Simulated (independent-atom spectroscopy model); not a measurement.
# X-ray reflectivity of LiNbO₃ / TiSi₂ / SrTiO₃

Model calculation of the specular X-ray reflectivity by Parratt recursion with Névot-Croce roughness and Henke factors; no beam divergence or background; θ is the grazing angle of incidence, not 2θ. Photon energy 6930.3 eV; layers from the top.

| layer | density (g/cm³) | thickness (nm) | roughness of its top (nm) |
| --- | --- | --- | --- |
| LiNbO₃ | 4.04 | 3.23 | 0.24 |
| TiSi₂ | 3.53 | 12.1 | 0.6 |
| SrTiO₃ | 5.12 | substrate | 0.82 |

(θ (°), log₁₀ R): (0.100, -0.02), (0.150, -0.03), (0.200, -0.04), (0.250, -0.06), (0.300, -0.12), (0.350, -0.64), (0.400, -1.08), (0.450, -1.18), (0.500, -1.55), (0.550, -2.08), (0.600, -2.41), (0.650, -2.27), (0.700, -2.22), (0.750, -2.32), (0.800, -2.56), (0.850, -2.89), (0.900, -3.11), (0.950, -3.06), (1.000, -3.00), (1.050, -3.04), (1.100, -3.19), (1.150, -3.43), (1.200, -3.65), (1.250, -3.70), (1.300, -3.64), (1.350, -3.63), (1.400, -3.71), (1.450, -3.87), (1.500, -4.05), (1.550, -4.14), (1.600, -4.12), (1.650, -4.09), (1.700, -4.12), (1.750, -4.21), (1.800, -4.32), (1.850, -4.41), (1.900, -4.44), (1.950, -4.44), (2.000, -4.45), (2.050, -4.50), (2.100, -4.57), (2.150, -4.65), (2.200, -4.71), (2.250, -4.73), (2.300, -4.76), (2.350, -4.79), (2.400, -4.84), (2.450, -4.91), (2.500, -4.97), (2.550, -5.02)

The reflectivity stays below one half from 0.35° on. Away from its ends the grid shows 4 minima deeper than 0.02 in log₁₀ R, and log₁₀ R is -5.0 at 2.55°.
